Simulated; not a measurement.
Problem. Cu$_{2}$Se (anti-fluorite, space group No. 225) is relaxed with LDA (plane waves, PAW). What lattice parameters of the conventional cell result?

Solution. a = 5.651 Å.

Problem. Is it a metal or does it have a gap at this level?

Solution. No gap at this level.

Space group Fm-3m (anti-fluorite). The first step of the workflow began from a Materials Project structure, measured or hypothetical; the Crystallography Open Database copy checked does not list it. COD files the formula under space group No. 216, so this cell is another polymorph or a model. Its standing as an ambient phase is unchecked. Symmetry was held in the LDA relaxation; of distortions, only those at the zone centre were tested. No spin polarisation was allowed. A small band overlap can be real or an error of a semilocal functional. Scalar-relativistic: spin–orbit coupling is off unless named, which matters more the heavier the elements.

Potentials: the later of the program's two PAW sets.
